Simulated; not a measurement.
**RaAl in the CsCl-type structure**

Method: PBEsol, scalar-relativistic; no spin polarisation; PAW, 600 eV, 8×8×8 k-mesh, Gaussian smearing of 0.05 eV; PAW files: the program's generated set soft_2.

```cif
data_structure
_symmetry_space_group_name_H-M 'Pm-3m'
_symmetry_Int_Tables_number 221
_cell_length_a 4.1646
_cell_length_b 4.1646
_cell_length_c 4.1646
_cell_angle_alpha 90.000
_cell_angle_beta 90.000
_cell_angle_gamma 90.000
_cell_volume 72.23
loop_
_atom_site_label
_atom_site_type_symbol
_atom_site_symmetry_multiplicity
_atom_site_Wyckoff_symbol
_atom_site_fract_x
_atom_site_fract_y
_atom_site_fract_z
_atom_site_occupancy
Ra1 Ra 1 a 0.00000 0.00000 0.00000 1
Al1 Al 1 b 0.50000 0.50000 0.50000 1
```

The cell came from substitution into a structure type; no database entry of this phase was matched, which doesn't show that none exists.

The cell above was scaled in volume, its shape and atoms being fixed by the lattice's symmetry. Energies are counted from the cell above.

Cell and atoms are those of this level's equilibrium.

| V (Å³/atom) | ΔE (meV/atom) | P from the stress (GPa) |
| --- | --- | --- |
| 34.670 | 4.84 | 1.10 |
| 35.393 | 1.18 | 0.52 |
| 36.115 | 0.00 | 0.00 |
| 36.837 | 1.07 | -0.48 |
| 37.559 | 4.18 | -0.91 |

Task: Do the energies and the pressures agree? Compare −ΔE/ΔV between neighbouring points (1 meV/Å³ = 0.1602 GPa) with the mean of their pressures.

Result: 
| interval (Å³/atom) | −ΔE/ΔV (GPa) | mean P (GPa) |
| --- | --- | --- |
| 34.67 to 35.39 | 0.8 | 0.8 |
| 35.39 to 36.11 | 0.3 | 0.3 |
| 36.11 to 36.84 | -0.2 | -0.2 |
| 36.84 to 37.56 | -0.7 | -0.7 |
They differ by 0.00 GPa at most.

Task: What do the two routes give for V0, B0 and B0′?

Result: A third-order Birch–Murnaghan fit of the energies: V0 = 36.12 Å³/atom, B0 = 25 GPa, B0′ = 3.8. A polynomial of P in ln V, with B = −dP/d ln V at P = 0: V0 = 36.12 Å³/atom, B0 = 25 GPa, B0′ = 3.7.

B0·V0 = 24.9 GPa × 36.12 Å³ = 5.62 eV/atom sets the scale: near the minimum ΔE ≈ ½ B0 V0 x², with x = V/V0 − 1, and a pressure of 0.25 GPa squeezes the volume by about 1 %. At the ends of the curve: x = −4.0 % predicts 4.5 meV/atom and the run gives 4.8; x = +4.0 % predicts 4.5 meV/atom and the run gives 4.2. Compression costs more and expansion less than the parabola says, since the crystal stiffens as it shrinks; B0′ measures that.

Scalar-relativistic only: spin–orbit splittings of the heavy atoms' levels are missing. The run is a metal.

Run times: 5 of the runs behind this (PBEsol single point; inputs of 2 atoms) needed 1.6 to 6.8 s of wall time each (median 2.3 s), on 4 threads (processor not recorded). The program was a development build.
